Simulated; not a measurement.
HfSiO₄:
```cif
data_Hf2O8Si2
_chemical_formula_sum 'Hf2 Si2 O8'
_space_group_name_H-M_alt 'P 1'
_space_group_IT_number 1
_cell_length_a 5.52914
_cell_length_b 5.52914
_cell_length_c 5.52914
_cell_angle_alpha 106.927
_cell_angle_beta 106.927
_cell_angle_gamma 114.688
loop_
_space_group_symop_operation_xyz
  'x, y, z'
loop_
_atom_site_label
_atom_site_type_symbol
_atom_site_fract_x
_atom_site_fract_y
_atom_site_fract_z
_atom_site_occupancy
Hf1 Hf 0.00000 0.00000 0.00000 1
Hf2 Hf 0.75000 0.25000 0.50000 1
Si1 Si 0.25000 0.75000 0.50000 1
Si2 Si 0.50000 0.50000 0.00000 1
O1 O 0.13331 0.31810 0.81522 1
O2 O 0.06810 0.75288 0.68478 1
O3 O 0.50288 0.31810 0.18478 1
O4 O 0.06810 0.38331 0.31522 1
O5 O 0.61669 0.93190 0.68478 1
O6 O 0.68190 0.86669 0.18478 1
O7 O 0.24712 0.93190 0.31522 1
O8 O 0.68190 0.49712 0.81522 1
```

Relaxed with PBEsol.

Give the optical modes at the zone centre with their infrared activity from DFPT, DFT-PBEsol with PAW potentials.

Transverse frequencies, without the LO–TO term; a row sums one degenerate level.

```
ω (cm⁻¹)  degeneracy  IR ((D/Å)²/amu)     activity  symmetry
--------  ----------  ---------------  -----------  --------
135                1             0.00  IR-inactive       B1u
154                1             0.00  IR-inactive       B1g
161                2             0.00  IR-inactive        Eg
205                2             0.00  IR-inactive        Eg
243                2            42.22           IR        Eu
244                1             0.00  IR-inactive       A2g
253                1             0.00  IR-inactive       B2g
289                1            31.70           IR       A2u
340                2             0.00  IR-inactive        Eg
371                2            11.05           IR        Eu
390                1             0.00  IR-inactive       B1g
392                1             0.00  IR-inactive       A1u
409                2             5.33           IR        Eu
431                1             0.00  IR-inactive       A1g
522                2             0.00  IR-inactive        Eg
554                1             0.00  IR-inactive       B2u
578                1            14.28           IR       A2u
618                1             0.00  IR-inactive       B1g
859                2           115.70           IR        Eu
914                2             0.00  IR-inactive        Eg
927                1             0.00  IR-inactive       B2u
958                1             0.00  IR-inactive       A1g
971                1            48.51           IR       A2u
1007               1             0.00  IR-inactive       B1g
```

How high does the top mode go among those that the LO–TO term moves?

1009 cm⁻¹ for q along x, 1009 cm⁻¹ for q along y, 1086 cm⁻¹ for q along z.

Space group I4_1/amd. The cell was relaxed with PBEsol under the symmetry of its start; phonons on a q-mesh show no instability. No spin polarisation was allowed. Scalar-relativistic: spin–orbit coupling is off unless named, which matters more the heavier the elements.

Potentials: the earlier of the program's two PAW sets. The files were generated under PBE; for other functionals the program regenerates the frozen cores, and for LDA and PBEsol the local potential too.
